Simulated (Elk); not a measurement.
An Elk run on VPt with settings drawn from a wide range, so not all are converged; totals and levels move with the basis, and no second program has checked them. Method: Elk 11.2.3 with local patches, DFT, Wu-Cohen GGA, all-electron APW+lo, Dirac cores, scalar-relativistic bands. Elk's input is in atomic units.

Command: `OMP_NUM_THREADS=1 elk` The run took 0.02 s on 1 thread of Arm Neoverse V2 (shared host), peak memory 0.03 GiB.

```
tasks
  0
  110
  115
  15
  195

xctype
  26

rgkmax
  7

gmaxvr
  12

lmaxapw
  9

lmaxo
  8

lmaxi
  3

nrmtscf
  1

nempty
  12

epspot
  1e-07

epsengy
  0.0001

maxscl
  60

swidth
  0.008

stype
  3

lradstp
  2

mixtype
  3

hmaxvr
  6

reducebf
  0.5

spinpol
  .true.

tforce
  .true.

sppath
  './'

avec
  5.12478403991 0.00000000000 0.00000000000
  0.00000000000 5.12478403991 0.00000000000
  0.00000000000 0.00000000000 7.38069597976

atoms
  2
  'V.in'
  1
  0.500000000000 0.500000000000 0.500000000000   0.000 0.000 -0.500
  'Pt.in'
  1
  0.000000000000 0.000000000000 0.000000000000   0.000 0.000 0.000

ngridk
  8 8 6
```

Muffin-tin radii in the species files: Pt 1.99, V 1.71 bohr.

The geometry is COD entry 1538690, unchecked; take it as a test cell. The listed cell was then made from it by scaling, straining or moving an atom.

**Question.** What does the run give?

**Answer.** It refused before any iteration.
```
Error(init0): requested spin-polarised run with spin-unpolarised
 exchange-correlation functional
```
